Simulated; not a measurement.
Y:
```cif
data_Y
_chemical_formula_sum 'Y1'
_space_group_name_H-M_alt 'P 1'
_space_group_IT_number 1
_cell_length_a 3.44050
_cell_length_b 3.44050
_cell_length_c 3.44050
_cell_angle_alpha 109.471
_cell_angle_beta 109.471
_cell_angle_gamma 109.471
loop_
_space_group_symop_operation_xyz
  'x, y, z'
loop_
_atom_site_label
_atom_site_type_symbol
_atom_site_fract_x
_atom_site_fract_y
_atom_site_fract_z
_atom_site_occupancy
Y1 Y 0.00000 0.00000 0.00000 1
```

A property workflow with PBEsol (plane waves, PAW), all on one shared machine, so costs are rough. They are CPU times relative to one bare SCF run on the 14×14×14 mesh, and much of their spread comes from the meshes listed.

| step | k-mesh, cutoff | relative cost |
|---|---|---|
| first relaxation (coarse mesh) | 11×11×11, 420 eV | 3 |
| final relaxation | 14×14×14, 420 eV | 2 |
| SCF, bands and DOS | 14×14×14, 420 eV | 5 |
| SCF and bands with spin–orbit coupling | 11×11×11, 420 eV | 5 |
| elastic tensor (finite strains) | 30×30×30, 420 eV | 100 |
| phonon dispersion (DFPT) | 15×15×15 (q 5×5×5), 420 eV | 300 |
| six volumes for the equation of state | 14×14×14, 420 eV | 6 |

Space group Im-3m (bcc (W type)). The start of the workflow was typed in or built on a structure type; neither database checked (COD, Materials Project) lists it. It is not the phase usual at ambient conditions (space group No. 194). The PBEsol relaxation kept the symmetry of its start. At this level the phase is dynamically unstable (imaginary phonons). No spin polarisation was allowed. As this level gives no gap, shear constants depend on the k-mesh and smearing (Fermi–Dirac, 0.1 eV here). As this level gives no gap, phonon frequencies hold no LO–TO term and depend on the k-mesh and smearing (Fermi–Dirac, 0.1 eV here). Scalar-relativistic: spin–orbit coupling is off unless named, which matters more the heavier the elements.

Potentials: the earlier of the program's two PAW sets. The files were generated under PBE; for other functionals the program regenerates the frozen cores, and for LDA and PBEsol the local potential too.
